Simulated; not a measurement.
CdSe (wurtzite, P6_3mc) at seven volumes, HSE06 (plane waves, PAW), the relaxed cell scaled uniformly, with c/a and fractional coordinates the same at each. One row is withheld.

```csv
V (Å³/atom),P (GPa),gap on the k-mesh (eV)
26.403,?,?
27.274,3.57,1.69
28.144,1.63,1.61
29.015,-0.01,1.53
29.885,-1.39,1.45
30.756,-2.57,1.38
31.626,-3.56,1.30
```

**Question.** Fit the shown pressures and predict the withheld one.

**Answer.** P = (3/2)B₀(x^(7/2) − x^(5/2))[1 + (3/4)(B′ − 4)(x − 1)] with x = (V₀/V)^(2/3). Least squares on the six rows gives V₀ = 29.010 Å³/atom, B₀ = 50.2 GPa, B′ = 4.57. At V = 26.403, x = 1.0648 and P = 5.87 GPa. The run itself gave 5.85 GPa.

**Question.** Do the same for the gap.

**Answer.** A parabola in y = ln(V/V₀) gives E_g = 1.53 + (-2.6)y + (0)y² eV; at y = -0.0942 that is 1.77 eV. The run gave 1.77 eV.

Symmetry was held in the HSE06 relaxation. Spin–orbit coupling is left out wherever it is not named.

Potentials: the later of the program's two PAW sets.
